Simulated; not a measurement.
# AlRu$_{3}$N: computed property card

AlRu$_{3}$N (anti-perovskite, Pm-3m), a = b = c = 3.9578 Å, α = β = γ = 90.00°.

Space group Pm-3m (No. 221), anti-perovskite; conventional cell a = 3.958 Å, b = 3.958 Å, c = 3.958 Å, α = 90.00°, β = 90.00°, γ = 90.00°.

Method: PBEsol (plane waves, PAW). The cell and atoms are relaxed at this level. Other levels are named where they apply.

**Cell and energy**

```yaml
volume_per_atom: 12.40 Å³
density: 9.22 g/cm³
Formation energy from the elements (no fitted shifts): -14 kJ/mol of atoms
```

**Electronic structure**

```yaml
electronic_character: metallic (no gap)
Density of states at the Fermi level: 0.48 states/eV per atom (mean over ±0.08 eV)
Gap with spin–orbit coupling: none (metallic)
```

**Magnetism**

```yaml
magnetic_order: non-magnetic (starting moments vanished)
```

**Mechanics**

```yaml
Bulk modulus (Birch–Murnaghan fit): 280 GPa
Pressure derivative B′: 4.6
Elastic constants (relaxed ions, GPa): C11 = 505, C12 = 168, C44 = 133
mechanical_stability: stable (all eigenvalues of C positive)
hill_bulk_and_shear_moduli: 281 and 146 GPa
Young's modulus: 374 GPa
Poisson's ratio: 0.28
debye_temperature_from_the_elastic_constants: 571 K
```

**Phonons**

```yaml
highest_zone_centre_frequency: 49.5 meV
zone_centre_stability: no imaginary mode at Γ
```

The start of the workflow was typed in or built on a structure type; neither database checked (COD, Materials Project) lists it. Its standing as an ambient phase is unchecked. Symmetry was held in the PBEsol relaxation. The workflow began spin-polarised and lost its moments. As this level gives no gap, shear constants depend on the k-mesh and smearing (Fermi–Dirac, 0.1 eV here). As this level gives no gap, phonon frequencies hold no LO–TO term and depend on the k-mesh and smearing (Fermi–Dirac, 0.1 eV here). The references are the lowest solids computed at this level, not always the standard phases (solids in place of the gases). Scalar-relativistic: spin–orbit coupling is off unless named, which matters more the heavier the elements.

Potentials: the earlier of the program's two PAW sets. The files were generated under PBE; for other functionals the program regenerates the frozen cores, and for LDA and PBEsol the local potential too.
